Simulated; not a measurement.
Nb2Te6Mo and its competing phases

Theory: DFT PBE, scalar-relativistic, plane waves, PAW. All cells share a 420 eV cutoff and Γ-centred k meshes spaced at most about 0.3 Å⁻¹ (about 0.25 or finer for metals, 2π included). No spin polarisation.

Formation energies are uncorrected and refer to the elements' standard structures at the same level.

These are static total energies at zero pressure. No dispersion correction is applied, so the spacing and binding between layers, chains or molecules are poorly described (Nb2Te6Mo P-62m, Te2Mo P6_3/mmc, NbTe2 C2/m). Spin–orbit coupling, which can matter for Te, is left out. The reference form of Te is held partly by dispersion forces, which this level lacks.

The competitors are the elements and 10 reference phases of this chemical system (from databases or known types, among them Nb2Te3, Nb3Te, Nb3Te4, Nb5Te4, NbTe, NbTe2, NbTe4, Te2Mo), relaxed at the same level; other known phases may be missing.

The candidate was reached from: Nb/Mo ordered on a cell of Te2Mo.

Space group P-62m (No. 189). a = 6.296 Å, b = 6.296 Å, c = 8.358 Å, α = 90.00°, β = 90.00°, γ = 120.00°
```csv
atom,site,symmetry,x,y,z
Nb,2c,-6..,0.3333,0.6667,0.0000
Te,6i,..m,0.3270,0.0000,0.7798
Mo,1a,-62m,0.0000,0.0000,0.0000
```

Problem. Into what would it decompose?

Solution. Its formation energy is -0.365 eV/atom. The lowest competing mixture at this composition is this:

```
phase         space group             source  share of atoms  ΔE_f (eV/atom)
Te2Mo  P6_3/mmc (No. 194)  Materials Project          0.3333          -0.267
NbTe2       C2/m (No. 12)                COD          0.6667          -0.462
```

The mixture lies at -0.397 eV/atom, and the candidate lies 32 meV/atom above it. The candidate matches no cell in the subsets of the Crystallography Open Database and the Materials Project at hand. Such a margin is small enough for a metastable phase. Whether it is a true minimum wasn't tested by phonons.
